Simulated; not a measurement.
Relaxed-ion elastic tensor of Mg2BeN2 in space group I4/mmm (No. 139; Mg on 4e, Be on 2a, N on 4e) in GPa (Voigt order), the unnamed program at the PBEsol level (PAW); density 2.67 g/cm³, 10.63 Å³ per atom.

```
 270  23.0  40.6   0.0   0.0   0.0
23.0   270  40.6   0.0   0.0   0.0
40.6  40.6   365   0.0   0.0   0.0
 0.0   0.0   0.0  30.6   0.0   0.0
 0.0   0.0   0.0   0.0  30.6   0.0
 0.0   0.0   0.0   0.0   0.0  54.4
```

Task: Is the crystal mechanically stable?

Result: Yes: the smallest eigenvalue of C is 30.6 GPa.

Task: Work out the Voigt, Reuss and Hill averages.

Result: K_V = 124, K_R = 121, K_H = 122; G_V = 76.6, G_R = 50.5, G_H = 63.5 GPa.

Task: Give Young's modulus, Poisson's ratio, Pugh's ratio and the universal anisotropy index.

Result: E = 9KG/(3K + G) = 162 GPa; ν = 0.28; K/G = 1.92 (ductile by the Pugh limit of 1.75); A_U = 5G_V/G_R + K_V/K_R − 6 = 2.60.

Task: Estimate the sound speeds and the Debye temperature.

Result: v_l = √((K + 4G/3)/ρ) = 8800 m/s, v_t = √(G/ρ) = 4870 m/s, mean 5430 m/s; Θ = (h/k)(3n/4πV)^(1/3) v_m = 735 K.

Task: Solve the Christoffel equation for the three sound speeds along x, y, z.

Result: Eigenvalues of C_ijkl n_j n_l equal ρv². In km/s, slowest first: x 3.38, 4.51, 10.06; y 3.38, 4.51, 10.06; z 3.38, 3.38, 11.68.

Task: How much does each axis shrink under pressure?

Result: Linear compressibilities β_i = Σ_j S_ij (j = 1 to 3): x 3.1, y 3.1, z 2.0 per TPa.

The start of the workflow was typed in or built on a structure type; neither database checked (COD, Materials Project) lists it. Whether it is the stable phase at ambient conditions was not checked. The PBEsol relaxation kept the symmetry of its start; whether a distortion lowers the energy is not shown.

Potentials: the earlier of the program's two PAW sets. The files were generated under PBE; for other functionals the program regenerates the frozen cores, and for LDA and PBEsol the local potential too.
